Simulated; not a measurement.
## AcSb (space group P4/mmm, from a cell of NdSb)

Level of theory: DFT, PBEsol, scalar-relativistic, no spin polarisation; plane waves to 600 eV with PAW datasets, 8×8×8 k-mesh, Gaussian smearing of 0.05 eV; PAW files: the program's generated set soft_2.

```yaml
crystal:
  lattice:
    - [4.17963, 0.00000, 0.00000]
    - [0.00000, 4.17963, 0.00000]
    - [0.00000, 0.00000, 3.70737]
  atoms:
    - { symbol: Ac, position: [0.00000, 0.00000, 0.00000] }
    - { symbol: Sb, position: [0.50000, 0.50000, 0.50000] }
```

The cell came from substitution into a structure type; whether the compound takes it is for experiment to say.

The cell is relaxed to zero pressure at this level.

The cell has space group P4/mmm (read at 0.01 Å). In it the stress is -0.03, -0.03, 0.06, 0.00, 0.00, 0.00 GPa, so the shape isn't fully relaxed, and the largest force component 0.000 eV/Å. Each change below starts from this cell, without further relaxation. Stress is in GPa, positive in compression, in the order xx, yy, zz, yz, xz, xy; energies are counted from the cell above and are free energies with the smearing's entropy, which match forces and stress in a metal.

**Question.** What happens when atom 1 (Ac) is moved by 0.12 Å along z?

**Answer.** The energy changes by 6.7 meV per cell, and the force on it along the shift is -0.118 eV/Å (−F/u = 0.98 eV/Å²). Stress: 0.14, 0.14, 0.14, 0.00, 0.00, 0.00.
| atom | Fx (eV/Å) | Fy | Fz |
| --- | --- | --- | --- |
| Ac1 | 0.000 | 0.000 | -0.118 |
| Sb2 | 0.000 | 0.000 | 0.118 |
In a harmonic crystal the energy would rise by −½F·u = ½ × 0.98 × 0.12² eV = 7.1 meV, close to the run's value; the rest is anharmonic or numerical.

**Question.** What stress follows from an engineering strain of 3 % in xx, atoms carried along?

**Answer.** -3.33, -0.81, -0.88, 0.00, 0.00, 0.00 GPa; the energy changes by 20.8 meV per cell.
The change of the stress over the strain gives a clamped-atom stiffness of about 110 GPa for this component, a secant value that lies under the elastic constant in tension and over it in compression, by several per cent for each per cent of strain.
In a harmonic crystal the energy would rise by V(½Cε² − σ₀ε), with σ₀ the stress of the unstrained cell, = 20.4 meV, which matches.

No spin–orbit coupling, a notable omission for heavy elements.

Cost: 3 timed runs behind this (PBEsol single point; inputs of 2 atoms) needed 7 to 12 s of wall time each, on 4 threads (processor not recorded). The program was a development build.
